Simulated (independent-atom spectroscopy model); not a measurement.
Angle-resolved photoemission from 2.2 nm TiSi₂ on SiO₂

Simulated: angle-resolved photoelectron peak ratio of a uniform film on a substrate, with effective attenuation lengths from TPP-2M inelastic mean free paths (nominal band gaps) corrected for elastic scattering by the single-scattering albedo, Dirac-Hartree-Slater cross sections, magic-angle geometry in the dipole approximation. Angles are from the surface normal. Film TiSi₂ (3.89 g/cm³) on SiO₂ (2.2 g/cm³), photon energy 5414.7 eV, peaks Ti 1s (film) and O 1s (substrate).

Attenuation lengths: 0.927 nm for the film peak in the film, 7.24 nm for the substrate peak in the film and 10.6 nm in the substrate.

The ratio is R = R∞·[1 − exp(−d/(L_f cos θ))]/exp(−d/(L_s cos θ)), with L_f and L_s the first two lengths and R∞ = 1.920 the ratio of the bulk signals, which holds the third.

```
emission angle (°)  film/substrate ratio
                 0                  2.36
                10                  2.38
                20                  2.44
                30                  2.55
                40                  2.73
                45                  2.85
                50                  3.00
                55                  3.21
```
